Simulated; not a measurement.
**NaSnN: computed property card**

NaSnN:
```cif
data_N2Na2Sn2
_chemical_formula_sum 'Sn2 Na2 N2'
_space_group_name_H-M_alt 'P63mc'
_space_group_IT_number 186
_space_group_name_Hall 'P 6c -2c'
_cell_length_a 3.36663
_cell_length_b 3.36663
_cell_length_c 11.01522
_cell_angle_alpha 90.000
_cell_angle_beta 90.000
_cell_angle_gamma 120.000
loop_
_atom_site_label
_atom_site_type_symbol
_atom_site_symmetry_multiplicity
_atom_site_Wyckoff_symbol
_atom_site_fract_x
_atom_site_fract_y
_atom_site_fract_z
_atom_site_occupancy
Sn1 Sn 2 a 0.00000 0.00000 0.00095 1
Na1 Na 2 b 0.33333 0.66667 0.24431 1
N1 N 2 b 0.66667 0.33333 0.09938 1
```

Space group P6_3mc (No. 186); conventional cell a = b = 3.3666 Å, c = 11.0152 Å, α = β = 90.00°, γ = 120.00°.

Method: PBE (plane waves, PAW). The cell and atoms are relaxed at this level. Other levels are named where they apply.

### Cell and energy

```
Quantity                                                       Result
-----------------------------------------------------  --------------
Volume per atom                                              18.02 Å³
Density                                                    4.78 g/cm³
Formation energy from the elements (no fitted shifts)  -0.063 eV/atom
```

### Electronic structure

```
Item                                                                       Result
----------------------------------------  ---------------------------------------
Band gap                                                       0.92 eV (indirect)
Valence-band maximum                      on the K–Γ line, 54 % of the way from K
Conduction-band minimum                                                      at Γ
Smallest direct gap on the standard path                                  1.21 eV
Electron effective mass                    0.17, 0.21, 0.21 mₑ (principal values)
Hole effective mass                          0.47, 2.0, 7.0 mₑ (principal values)
```

### Mechanics

```
Property                              Result
----------------------------------  --------
Bulk modulus (Birch–Murnaghan fit)  48.5 GPa
Pressure derivative B′                   5.3
```

The measured cell (COD 7100128, doi:10.1039/b505208d; 220 K, pressure taken as ambient) has 17.44 Å³ per atom; the computed volume differs by 3.3 %, which includes thermal expansion and zero-point motion.

The workflow started from an entry of the Crystallography Open Database (COD, 220 K). Whether it is the stable phase at ambient conditions was not checked. The cell was relaxed with PBE under the symmetry of its start; its stability against distortions is not shown here. The references are the lowest solids computed at this level, not always the standard phases (solids in place of the gases). Spin–orbit coupling is left out wherever it is not named.

Potentials: the later of the program's two PAW sets.
